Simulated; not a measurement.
Starting cell, TlBr (CsCl type):

```
TlBr
1.0
    8.10641     0.00000     0.00000
    0.00000     4.05321     0.00000
    0.00000     0.00000     4.05321
Tl Br
2 2
Direct
  0.00000   0.00000   0.00000
  0.50000   0.00000   0.00000
  0.25000   0.50000   0.50000
  0.75000   0.50000   0.50000
```

The atoms are displaced by Q × the pattern below (from a DFPT mode at X = (0.5, 0.0, 0.0), largest move 1; Q in Å), at fixed cell. (q is in reciprocal vectors of the primitive cell; the cell shown is doubled to hold the pattern.)

```tsv
atom	x	y	z
Br3	1.000	0.000	0.000
Br4	-1.000	0.000	0.000
```

Atoms not listed stay in place.

These are PBE (plane waves to 420 eV, PAW, scalar-relativistic) values and carry that method's errors. k mesh 4×8×8 (Γ-centred), Fermi-Dirac smearing 0.05 eV. Spin-orbit coupling is left out, though Tl is heavy. TlBr was relaxed with its symmetry unable to fall.

At one point of the scan the forces (eV/Å) are:

```
atom      Fx     Fy     Fz
----  ------  -----  -----
Tl1    0.000  0.000  0.000
Tl2    0.000  0.000  0.000
Br3    0.432  0.000  0.000
Br4   -0.432  0.000  0.000
```

Task: Which point is it?
A) Q = -0.150 Å
B) Q = -0.090 Å
C) Q = -0.060 Å
D) Q = -0.030 Å

Result: A, Q = -0.150 Å

(For displaced atoms, the force is minus the slope of the energy, and its curvature is a force constant, which sets phonon frequencies.)
